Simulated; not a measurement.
Ta₂O₅ in space group C2/c (No. 15; Ta on 8f, O on 8f, O on 8f, O on 4e) under volume change, DFT-r²SCAN with PAW potentials, shape and atoms relaxed at each volume.

```csv
V (Å³/atom),E − E(relaxed) (meV/atom),P (GPa),gap on the k-mesh (eV)
10.890,45.4,14.69,3.98
11.249,19.1,8.96,3.91
11.608,4.5,4.13,3.81
11.967,0.0,0.00,3.70
12.326,4.2,-3.70,3.59
12.685,16.3,-7.05,3.45
13.044,35.6,-10.08,3.33
```

Q: What does a third-order Birch–Murnaghan fit give for V₀, B₀ and B′?

A: V₀ = 11.96 Å³/atom, B₀ = 133 GPa, B′ = 3.3.

Q: How does the gap respond to pressure near equilibrium?

A: dE_g/d ln V ≈ -3.7 eV, so dE_g/dP = −(dE_g/d ln V)/B₀ ≈ 28 meV/GPa (for the gap sampled on this mesh).

The relaxed cell has the lattice of B-Ta₂O₅, a known polymorph made under high pressure; the start of the workflow was typed in or built on a structure type. Its stability against other Ta₂O₅ polymorphs is not computed here. Symmetry was held in the r²SCAN relaxation; whether a distortion lowers the energy is not shown. The run is not spin-polarised. Scalar-relativistic: spin–orbit coupling is off unless named, which matters more the heavier the elements.

Potentials: the earlier of the program's two PAW sets. The files were generated under PBE; for other functionals the program regenerates the frozen cores, and for LDA and PBEsol the local potential too.
